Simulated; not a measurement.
Data:

ScAl3N4:
Space group P-6m2 (No. 187); a = b = 3.436 Å, c = 8.364 Å, α = β = 90.00°, γ = 120.00°

| atom | site | symmetry | x | y | z |
|---|---|---|---|---|---|
| Al | 2i | 3m. | 0.6667 | 0.3333 | 0.2405 |
| Al | 1a | -6m2 | 0.0000 | 0.0000 | 0.0000 |
| N | 1e | -6m2 | 0.6667 | 0.3333 | 0.0000 |
| N | 2g | 3m. | 0.0000 | 0.0000 | 0.2377 |
| Sc | 1b | -6m2 | 0.0000 | 0.0000 | 0.5000 |
| N | 1f | -6m2 | 0.6667 | 0.3333 | 0.5000 |

This is the PBEsol-relaxed structure.

**Question.** All from PBEsol in a plane-wave PAW code, unless another level is named. Give the Born charges (a third of the trace).

**Answer.** Al +2.75 to +2.81, N -3.18 to -2.80, Sc +3.35 e.

**Question.** Predict the static dielectric constant ε0 (ions relaxed, cell fixed).

**Answer.** 10.7 (xx = yy), 39.3 (zz).

**Question.** What about the electronic dielectric constant ε∞ (DFPT)?

**Answer.** 5.42 (xx = yy), 5.72 (zz).

**Question.** Predict the largest static χ(2) component.

**Answer.** 16 pm/V.

The start of the workflow was typed in or built on a structure type; neither database checked (COD, Materials Project) lists it. Whether it is the stable phase at ambient conditions was not checked. The PBEsol relaxation kept the symmetry of its start; its stability against distortions is not shown here. No spin polarisation was allowed.

Potentials: the earlier of the program's two PAW sets. The files were generated under PBE; for other functionals the program regenerates the frozen cores, and for LDA and PBEsol the local potential too.
